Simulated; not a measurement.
GaCo:
```
CELL_PARAMETERS angstrom
      4.89961     0.00000     0.00000
     -2.44981     4.24319     0.00000
      0.00000     0.00000     4.14199
ATOMIC_POSITIONS crystal
  Co 0.00000 0.50000 0.00000
  Co 0.50000 0.00000 0.00000
  Co 0.50000 0.50000 0.00000
  Ga 0.66667 0.33333 0.50000
  Ga 0.33333 0.66667 0.50000
  Ga 0.00000 0.00000 0.00000
```
The run is spin-polarised; directions of the spins, atom by atom: ↑ ↑ ↑ 0 0 0 (the Ga in the Co plane carries a small induced moment opposite to Co).

Relaxed with r²SCAN. Special points in fractions of this cell's reciprocal vectors: Γ (0.000, 0.000, 0.000); M (0.500, 0.000, 0.000); K (0.333, 0.333, 0.000); A (0.000, 0.000, 0.500); L (0.500, 0.000, 0.500); H (0.333, 0.333, 0.500).

**Question.** List the band energies nearest the Fermi level at these points for plane-wave PAW r²SCAN.

**Answer.** In eV from the Fermi level; about four levels below and three above (degenerate sets whole), none deeper than 8.9 eV; points with the same levels are listed once.

| k | below | above |
|---|---|---|
| Γ ↑ | -2.05 -1.65 -1.65 -1.02 | 0.34 1.09 1.09 |
| M ↑ | -2.47 -2.25 -2.04 -0.31 | 0.77 2.16 2.62 |
| K ↑ | -2.59 -2.59 -2.53 -2.53 -2.18 | 1.47 1.83 1.83 |
| A ↑ | -0.85 -0.85 -0.49 -0.49 | 1.28 2.09 2.25 |
| L ↑ | -2.28 -2.23 -1.03 -0.86 | 0.85 1.01 6.17 |
| H ↑ | -2.29 -2.29 -2.12 -1.26 | 3.33 4.31 4.31 |
| Γ ↓ | -1.89 -1.89 -1.78 -1.78 -0.32 | 0.41 0.41 0.70 |
| M ↓ | -2.02 -1.90 -1.28 -0.83 | 0.09 0.24 0.65 |
| K ↓ | -1.04 -1.04 -0.87 -0.87 | 0.48 0.55 2.46 |
| A ↓ | -0.79 -0.79 -0.68 -0.68 -0.35 | 0.42 0.42 0.62 0.62 |
| L ↓ | -1.06 -1.00 -0.21 -0.08 | 0.10 0.14 0.50 |
| H ↓ | -0.98 -0.76 -0.76 -0.04 | 0.00 0.00 0.31 |

Space group P6/mmm. The cell is hypothetical, built on the CoSn structure type; neither database checked (COD, Materials Project) lists it. COD files the formula under space group No. 221. Its standing as an ambient phase is unchecked. The r²SCAN relaxation kept the symmetry of its start; its stability against distortions is not shown here. Spin order of the final state: ferromagnetic, the only order run, not a proven ground state. Other orbital occupations within this spin state were not tried. Scalar-relativistic: spin–orbit coupling is off unless named, which matters more the heavier the elements.

Potentials: the earlier of the program's two PAW sets. The files were generated under PBE; for other functionals the program regenerates the frozen cores, and for LDA and PBEsol the local potential too.
